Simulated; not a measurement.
Data:

Rb₂NbF₆:
```yaml
crystal:
  lattice:
    - [6.15485, 0.00000, 0.00000]
    - [-3.07742, 5.33025, 0.00000]
    - [0.00000, 0.00000, 4.61368]
  atoms:
    - { symbol: Rb, position: [0.33333, 0.66667, 0.70312] }
    - { symbol: Rb, position: [0.66667, 0.33333, 0.29688] }
    - { symbol: Nb, position: [0.00000, 0.00000, 0.00000] }
    - { symbol: F, position: [0.83968, 0.16032, 0.78058] }
    - { symbol: F, position: [0.16032, 0.83968, 0.21942] }
    - { symbol: F, position: [0.83968, 0.67936, 0.78058] }
    - { symbol: F, position: [0.16032, 0.32064, 0.21942] }
    - { symbol: F, position: [0.32064, 0.16032, 0.78058] }
    - { symbol: F, position: [0.67936, 0.83968, 0.21942] }
```

This is the r²SCAN-relaxed structure.

Question: All from r²SCAN in a plane-wave PAW code, unless another level is named. Estimate the hole effective mass.

Answer: 3.8, 13, 13 mₑ (principal values).

Question: What about the weight of the conduction-edge state by species (Voronoi cells)?

Answer: Nb 68 %, F 31 %.

Question: Give the conduction-band minimum.

Answer: at Γ.

Question: What about the valence-band maximum?

Answer: at H.

Space group P-3m1. The first step of the workflow began from a Materials Project structure, measured or hypothetical; the Crystallography Open Database files this formula in space group No. 164, but the cells were not matched. Whether it is the stable phase at ambient conditions was not checked. The r²SCAN relaxation kept the symmetry of its start; whether a distortion lowers the energy is not shown. The run started spin-polarised and ended ferromagnetic, an order chosen from 4 collinear starts compared on coarse meshes (two antiferromagnetic orders came out marginally lower, near-ties went to the first start, and starts can fall back to one state), not a proven ground state. Other orbital occupations within this spin state were not tried. No Hubbard U is applied. Scalar-relativistic: spin–orbit coupling is off unless named, which matters more the heavier the elements.

Potentials: the later of the program's two PAW sets.

Edges and masses are those of Kohn–Sham bands, whose gap is no quasiparticle gap.
